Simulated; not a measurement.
In PBE in a plane-wave PAW code, Ca$_{3}$AsN in the anti-perovskite structure (Pm-3m) relaxes to a = 4.763 Å. As has 12 nearest neighbours from 3.37 Å (cuboctahedral); N has 6 nearest neighbours from 2.38 Å (octahedral). Its formation energy from the elements is -1084 meV/atom, with no fitted shifts.

It is gapped at this level: 0.73 eV (direct). The valence maximum lies at Γ and the conduction minimum at Γ.

The bulk modulus is 60.6 GPa.

The first step of the workflow began from a Materials Project structure, measured or hypothetical; the Crystallography Open Database copy checked does not list it. COD files the formula under space group No. 62, so this cell is another polymorph or a model. Its standing as an ambient phase is unchecked. Symmetry was held in the PBE relaxation; its stability against distortions is not shown here. The references are the lowest solids computed at this level, not always the standard phases (solids in place of the gases). Spin–orbit coupling is left out wherever it is not named.

Potentials: the later of the program's two PAW sets.
